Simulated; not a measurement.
LiTaS2:
```yaml
crystal:
  lattice:
    - [3.31249, 0.00000, 0.00000]
    - [-1.65625, 2.86870, 0.00000]
    - [0.00000, 0.00000, 12.63901]
  atoms:
    - { symbol: S, position: [0.33333, 0.66667, 0.62504] }
    - { symbol: Ta, position: [0.00000, 0.00000, 0.75000] }
    - { symbol: S, position: [0.33333, 0.66667, 0.87496] }
    - { symbol: Li, position: [0.00000, 0.00000, 0.00000] }
    - { symbol: S, position: [0.66667, 0.33333, 0.12504] }
    - { symbol: Ta, position: [0.00000, 0.00000, 0.25000] }
    - { symbol: S, position: [0.66667, 0.33333, 0.37496] }
    - { symbol: Li, position: [0.00000, 0.00000, 0.50000] }
```

Cartesian axes are those of the cell as given.

Task: Give the high-frequency dielectric tensor and the Born effective charge tensors of the independent atoms from DFPT, plane-wave PAW PBE+D3(BJ).

Result: 
ε∞:
```
13.8  0.00  0.00
0.00  13.8  0.00
0.00  0.00  7.16
```
Z* of atom 1 (S), rows: field, columns: displacement, in e:
```
-0.50   0.00   0.00
 0.00  -0.50   0.00
 0.00   0.00  -1.13
```
Z* of atom 2 (Ta), rows: field, columns: displacement, in e:
```
-0.03   0.00   0.00
 0.00  -0.03   0.00
 0.00   0.00   0.16
```
Z* of atom 4 (Li), rows: field, columns: displacement, in e:
```
1.03  0.00  0.00
0.00  1.03  0.00
0.00  0.00  2.11
```

Static charges for comparison (Bader): S1 -1.19, Ta2 +1.51, Li4 +0.87 e. Born charges measure polarisation by displacement and can exceed these by far.

Space group P6_3/mmc. The cell is a constructed one: a structure type filled with these elements; the Crystallography Open Database copy checked does not list it. Whether it is the stable phase at ambient conditions was not checked. Symmetry was held in the PBE+D3(BJ) relaxation; of distortions, only those at the zone centre were tested. No spin polarisation was allowed. Scalar-relativistic: spin–orbit coupling is off unless named, which matters more the heavier the elements.

Potentials: the later of the program's two PAW sets.
